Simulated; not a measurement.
Co (dhcp (α-La type)), relaxed with r²SCAN+D4 (plane waves, PAW): a = b = 2.465 Å, c = 8.051 Å, α = β = 90.00°, γ = 120.00°.

```
Property                                                                       Result
---------------------------  --------------------------------------------------------
spin order and moments (μB)  ferromagnetic; net 1.78 per atom; largest site about 1.9
```

Question: The same phase is relaxed and computed with PBEsol in the same code. What are the cell and these values now?

Answer: a = 2.4570 Å, b = 2.4570 Å, c = 7.9583 Å, α = 90.00°, β = 90.00°, γ = 120.00°.

- spin order and moments (μB): ferromagnetic; net 1.60 per atom; largest site about 1.7

Spin orders computed, not proven ground states: Co, dhcp (α-La type) with r²SCAN+D4 ferromagnetic; Co, dhcp (α-La type) with PBEsol ferromagnetic. Not the usual ambient phase: Co, dhcp (α-La type). All cells were relaxed under the symmetry of their starts (and spin orders); stability against distortions was not tested throughout.

Potentials: the later of the program's two PAW sets.

The program is a plane-wave DFT code.
